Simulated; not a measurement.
C started on a N site in wurtzite GaN, 96 atoms, charge 0

These are results of DFT, PBEsol, PAW, plane waves, not measurements.

Command:

```sh
dft run in.yaml --threads 11 --pin off --max-ram 161500MiB --runs-dir r --events-out ev --progress --plain --backend cuda --devices 0, --max-vram 75GiB
```

The input less its lattice and atoms (starting moments on atoms near the defect: 1 μB in all):

```yaml
crystal:
  symmetry: { detect: false }
kpoints:
  mp_grid: { grid: [1, 1, 1], shift: [0.25, 0.25, 0.25] }
hamiltonian:
  xc: pbesol
magnetization:
  spin_polarized: true
scf:
  occupations: { method: fermi_dirac, width: 0.01 }
relax:
  f_tol: 0.03
  max_steps: 80
  escape_saddle: false
  adjacent_minimum: "off"
output:
  forces: true
  eigenvalues: true
  populations: true
```

Start:

```
Ga N C
1.0
     9.54824    0.00000    0.00000
     0.00000   11.02535    0.00000
     0.00000    0.00000   10.37124
Ga N C
48 47 1
Direct
  0.16669 0.08363 0.24993
  0.16590 0.08453 0.75191
  0.99727 0.33377 0.24907
  0.00007 0.33157 0.74772
  0.50010 0.08743 0.25101
  0.50277 0.08216 0.74997
  0.33605 0.33152 0.25097
  0.33532 0.33229 0.75098
  0.16530 0.57928 0.24907
  0.16661 0.58320 0.74979
  0.00224 0.83472 0.25030
  0.00291 0.83434 0.75123
  0.82883 0.08479 0.24984
  0.83452 0.08205 0.75035
  0.66321 0.33358 0.24656
  0.66515 0.33590 0.75009
  0.49949 0.58148 0.24937
  0.50026 0.58049 0.75027
  0.32855 0.83112 0.25294
  0.33405 0.83154 0.75037
  0.83711 0.58291 0.24936
  0.83436 0.58186 0.74847
  0.66129 0.83219 0.25190
  0.67182 0.83581 0.75193
  0.00052 0.16602 0.49977
  0.00008 0.16419 0.00196
  0.33268 0.16620 0.50025
  0.33418 0.16478 0.00035
  0.16383 0.41517 0.50060
  0.16813 0.41567 0.99998
  0.99924 0.66495 0.49776
  0.99790 0.66669 0.00047
  0.66831 0.16489 0.50035
  0.66951 0.16533 0.99660
  0.49741 0.41387 0.50098
  0.50113 0.41639 0.00116
  0.33374 0.66613 0.49876
  0.33373 0.66607 0.00000
  0.16797 0.91673 0.49908
  0.16585 0.91573 0.99879
  0.83135 0.41636 0.49810
  0.83220 0.41440 0.99594
  0.66773 0.66633 0.49889
  0.66677 0.66784 0.00184
  0.50014 0.91320 0.49889
  0.50009 0.91568 0.00019
  0.83358 0.91285 0.49736
  0.82945 0.91653 0.00200
  0.00217 0.16919 0.18864
  0.99840 0.16592 0.68785
  0.33292 0.16665 0.18641
  0.33040 0.16756 0.68759
  0.16573 0.41726 0.18683
  0.16402 0.41826 0.68492
  0.99926 0.66424 0.18748
  0.00213 0.66766 0.68745
  0.66512 0.16462 0.18866
  0.66494 0.16564 0.68603
  0.50136 0.41674 0.18937
  0.49952 0.41486 0.68581
  0.33578 0.66550 0.18892
  0.33393 0.66673 0.68798
  0.16670 0.91679 0.19411
  0.16846 0.91798 0.68769
  0.82906 0.41599 0.18450
  0.83543 0.41486 0.68639
  0.66663 0.66475 0.18706
  0.66814 0.66675 0.68974
  0.49763 0.91783 0.18870
  0.49831 0.92015 0.69133
  0.83560 0.91999 0.18627
  0.83386 0.91488 0.68743
  0.16388 0.08491 0.43882
  0.16728 0.08268 0.93729
  0.00105 0.33276 0.43571
  0.00158 0.32913 0.93863
  0.50021 0.08398 0.43895
  0.50059 0.08359 0.93808
  0.33041 0.33293 0.43980
  0.33542 0.33329 0.93743
  0.16411 0.58191 0.44029
  0.16559 0.58339 0.93948
  0.99990 0.83339 0.43720
  0.99916 0.83168 0.93619
  0.83163 0.08125 0.44073
  0.83269 0.08696 0.93686
  0.66662 0.33492 0.43847
  0.66192 0.33511 0.93741
  0.50286 0.58569 0.93678
  0.33520 0.83326 0.43732
  0.33403 0.83454 0.94074
  0.83395 0.58378 0.44020
  0.83300 0.58499 0.93879
  0.66773 0.83513 0.43568
  0.66819 0.83411 0.93788
  0.49851 0.58531 0.43692
```

Steps:

| step | energy less the first (eV) | largest force component (eV/Å) |
| --- | --- | --- |
| start | 0.000 | 1.052 |
| 1 | -0.655 | 0.592 |
| 2 | -0.745 | 1.269 |
| 3 | -0.903 | 0.491 |
| 4 | -0.919 | 0.053 |
| 5 | -0.920 | 0.014 |

End:

```
Ga N C
1.0
     9.54824    0.00000    0.00000
     0.00000   11.02535    0.00000
     0.00000    0.00000   10.37124
Ga N C
48 47 1
Direct
  0.16669 0.08292 0.24977
  0.16644 0.08299 0.75028
  0.99956 0.33336 0.24992
  0.99943 0.33332 0.74991
  0.49997 0.08279 0.24980
  0.49991 0.08296 0.75003
  0.33365 0.33319 0.24973
  0.33224 0.33253 0.75038
  0.16739 0.58339 0.24958
  0.16610 0.58259 0.75044
  0.00019 0.83311 0.24965
  0.00016 0.83304 0.75023
  0.83335 0.08342 0.24975
  0.83353 0.08334 0.75021
  0.66534 0.33372 0.24945
  0.66665 0.33287 0.74988
  0.50076 0.58300 0.24929
  0.50089 0.58305 0.74818
  0.33388 0.83199 0.24943
  0.33382 0.83354 0.75016
  0.83250 0.58364 0.24949
  0.83361 0.58316 0.74994
  0.66730 0.83236 0.24965
  0.66736 0.83366 0.75007
  0.99974 0.16688 0.50015
  0.99998 0.16654 0.99999
  0.33241 0.16499 0.50022
  0.33321 0.16625 0.00010
  0.16561 0.41617 0.49955
  0.16632 0.41628 0.00031
  0.99919 0.66691 0.50017
  0.00002 0.66627 0.00013
  0.66571 0.16620 0.50007
  0.66657 0.16651 0.99999
  0.49541 0.41613 0.50128
  0.49964 0.41619 0.99805
  0.33179 0.66490 0.50216
  0.33355 0.66619 0.99817
  0.16634 0.91589 0.50035
  0.16688 0.91618 0.00005
  0.83147 0.41718 0.49948
  0.83306 0.41648 0.00006
  0.66543 0.66772 0.50024
  0.66712 0.66667 0.99800
  0.50077 0.91562 0.49956
  0.50033 0.91641 0.00014
  0.83404 0.91766 0.50009
  0.83353 0.91656 0.00005
  0.00021 0.16655 0.18827
  0.00008 0.16656 0.68829
  0.33330 0.16606 0.18827
  0.33302 0.16583 0.68830
  0.16647 0.41641 0.18856
  0.16612 0.41626 0.68786
  0.00027 0.66650 0.18827
  0.00022 0.66665 0.68808
  0.66661 0.16641 0.18832
  0.66662 0.16613 0.68804
  0.49951 0.41528 0.18497
  0.49910 0.41473 0.68986
  0.33267 0.66665 0.18527
  0.33200 0.66682 0.68995
  0.16714 0.91622 0.18832
  0.16678 0.91638 0.68822
  0.83290 0.41647 0.18836
  0.83287 0.41648 0.68776
  0.66799 0.66716 0.18465
  0.66835 0.66762 0.68981
  0.50036 0.91619 0.18841
  0.50030 0.91647 0.68779
  0.83389 0.91685 0.18820
  0.83413 0.91702 0.68817
  0.16585 0.08211 0.43813
  0.16639 0.08286 0.93840
  0.99864 0.33314 0.43819
  0.99963 0.33304 0.93819
  0.49949 0.08269 0.43817
  0.49986 0.08315 0.93825
  0.33075 0.33035 0.43808
  0.33217 0.33259 0.93811
  0.16514 0.58306 0.43801
  0.16621 0.58265 0.93815
  0.00028 0.83341 0.43804
  0.00011 0.83301 0.93832
  0.83339 0.08436 0.43804
  0.83330 0.08324 0.93832
  0.66505 0.33308 0.43797
  0.66696 0.33277 0.93777
  0.50022 0.58300 0.93662
  0.33349 0.83248 0.43803
  0.33357 0.83355 0.93799
  0.83442 0.58353 0.43783
  0.83404 0.58271 0.93780
  0.66905 0.83544 0.43797
  0.66687 0.83399 0.93788
  0.50177 0.58290 0.43646
```

Self-consistency was reached.


(1) How much energy did the relaxation gain, and which atom moved most?

The moment started at 1 μB and ended at 1.0 μB; no other spin state is shown. The one k point has no symmetry partners, which can distort the end along one axis.

Answers

(1) 0.92 eV in 5 steps, from a start with small random displacements; atom 19 (Ga) moved 0.06 Å, the median atom 0.03 Å (drift of the whole cell removed).

Time and hardware: a run of the PBEsol relaxation behind this (96 atoms in its input) took 12 s of wall time on one NVIDIA H100 GPU, with 11 threads of AMD EPYC 7R13. The host was shared with other jobs. The program was a development build.
